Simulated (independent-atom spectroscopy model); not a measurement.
Model calculation of the angle-resolved photoelectron peak ratio of a uniform film on a substrate, with effective attenuation lengths from TPP-2M inelastic mean free paths (nominal band gaps) corrected for elastic scattering by the single-scattering albedo, Dirac-Hartree-Slater cross sections, magic-angle geometry in the dipole approximation. Angles are from the surface normal. Film WO₃ (6.86 g/cm³) on SiO₂ (2.2 g/cm³), photon energy 1486.7 eV, peaks W 4d5/2 (film) and Si 2s (substrate).

Attenuation lengths: 1.80 nm for the film peak in the film, 1.91 nm for the substrate peak in the film and 3.46 nm in the substrate.

Q: The model is R = R∞·[1 − exp(−d/(L_f cos θ))]/exp(−d/(L_s cos θ)), with L_f and L_s the lengths of the film and substrate peaks in the film, and R∞ = 4.237 the ratio of the two bulk signals. How thick is the film?

| emission angle (°) | film/substrate ratio |
| --- | --- |
| 0 | 9.47 |
| 10 | 9.71 |
| 20 | 10.5 |
| 30 | 12.1 |
| 40 | 15.2 |
| 45 | 17.8 |
| 50 | 21.7 |
| 55 | 27.9 |

A: d = 2.2 nm. At normal emission 1 − exp(−d/L_f) = 0.706 and exp(−d/L_s) = 0.316, which gives R ≈ 9.47.
